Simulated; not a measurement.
## AuPt2 as a free-standing sheet: computed properties

AuPt₂:
```yaml
crystal:
  lattice:
    - [4.57932, 0.00000, 0.00000]
    - [-2.28966, 3.96581, 0.00000]
    - [0.00000, 0.00000, 26.00000]
  atoms:
    - { symbol: Au, position: [0.00000, 0.00000, 0.50000] }
    - { symbol: Pt, position: [0.33333, 0.66667, 0.50000] }
    - { symbol: Pt, position: [0.66667, 0.33333, 0.50000] }
```
Free-standing layer in the xy plane with vacuum along z and no interaction between images.

Method: plane-wave PAW PBE. Lattice and atoms are relaxed at this level; other levels are named.

### Structure

```yaml
In-plane lattice: a = 4.579 Å
distance_between_the_outermost_nuclei: 0.00 Å
```

### Electronic structure

```yaml
electronic_character: metallic
work_function: 6.34 eV
Gap with spin–orbit coupling: none
```

Space group P6/mmm. The layer was typed in or built on a layer type; whether it exists free-standing was not checked. It is flat by the symmetry kept. The PBE relaxation kept the symmetry of its start; its stability against distortions is not shown here. No spin polarisation was allowed. Scalar-relativistic: spin–orbit coupling is off unless named, which matters more the heavier the elements.

Potentials: the later of the program's two PAW sets.
